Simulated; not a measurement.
**Computed properties of LaGaHO2**

LaGaHO₂:
```
CELL_PARAMETERS angstrom
      4.08234     0.00000     0.00000
      0.00000     4.08234     0.00000
      0.00000     0.00000     3.51030
ATOMIC_POSITIONS crystal
  La 0.50000 0.50000 0.50000
  Ga 0.00000 0.00000 0.00000
  O  0.50000 0.00000 0.00000
  O  0.00000 0.50000 0.00000
  H  0.00000 0.00000 0.50000
```

Space group P4/mmm (No. 123); conventional cell a = b = 4.082 Å, c = 3.510 Å, α = β = γ = 90.00°.

Method: plane-wave PAW PBEsol. The cell and atoms are relaxed at this level. Other levels are named where they apply.

**Cell and energy**

```yaml
volume_per_atom: 11.70 Å³
density: 6.86 g/cm³
Formation energy from the elements (no fitted shifts): -1.71 eV/atom
```

**Electronic structure**

```yaml
electronic_character: metallic (no gap)
Density of states at the Fermi level: 0.48 states/eV per atom (mean over ±0.08 eV)
Gap with spin–orbit coupling: none (metallic)
```

**Mechanics**

```yaml
Bulk modulus (Birch–Murnaghan fit): 132 GPa
Pressure derivative B′: 3.9
```

**Phonons**

```yaml
highest_zone_centre_frequency: 1515 cm⁻¹
zone_centre_stability: no imaginary mode at Γ
```

The start of the workflow was typed in or built on a structure type; neither database checked (COD, Materials Project) lists it. Whether it is the stable phase at ambient conditions was not checked. The cell was relaxed with PBEsol under the symmetry of its start. With an odd number of electrons in the cell and no spin polarisation, the count alone makes it a metal. As this level gives no gap, phonon frequencies hold no LO–TO term and depend on the k-mesh and smearing (Fermi–Dirac, 0.1 eV here). The references are the lowest solids computed at this level, not always the standard phases (solids in place of the gases). Spin–orbit coupling is left out wherever it is not named.

Potentials: the earlier of the program's two PAW sets. The files were generated under PBE; for other functionals the program regenerates the frozen cores, and for LDA and PBEsol the local potential too.
